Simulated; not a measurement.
Ir:
```
CELL_PARAMETERS angstrom
      2.54110     0.00000     0.00000
      0.00000     2.54110     0.00000
      0.00000     0.00000     2.54110
ATOMIC_POSITIONS crystal
  Ir 0.00000 0.00000 0.00000
```

Relaxed with PBEsol. Special points in fractions of this cell's reciprocal vectors: Γ (0.000, 0.000, 0.000); X (0.000, 0.500, 0.000); M (0.500, 0.500, 0.000); R (0.500, 0.500, 0.500).

Task: List the band energies nearest the Fermi level at these points for DFT-PBEsol with PAW potentials.

Result: In eV from the Fermi level; about four levels below and three above (degenerate sets whole), none deeper than 8.9 eV; … stands for higher levels left out; points with the same levels are listed once.

| k | below | above |
|---|---|---|
| Γ | -6.21 -6.21 | … |
| X | -5.46 -1.51 -1.51 -1.05 | … |
| M | -6.70 -4.88 -0.95 -0.95 | 3.58 … |
| R | -5.40 -5.40 -5.40 | 3.78 3.78 … |

Space group Pm-3m (simple cubic). The cell is a constructed one: a structure type filled with these elements; neither database checked (COD, Materials Project) lists it. It is not the phase usual at ambient conditions (space group No. 225). The PBEsol relaxation kept the symmetry of its start; whether a distortion lowers the energy is not shown. The run is not spin-polarised. Spin–orbit coupling is left out wherever it is not named.

Potentials: the earlier of the program's two PAW sets. The files were generated under PBE; for other functionals the program regenerates the frozen cores, and for LDA and PBEsol the local potential too.
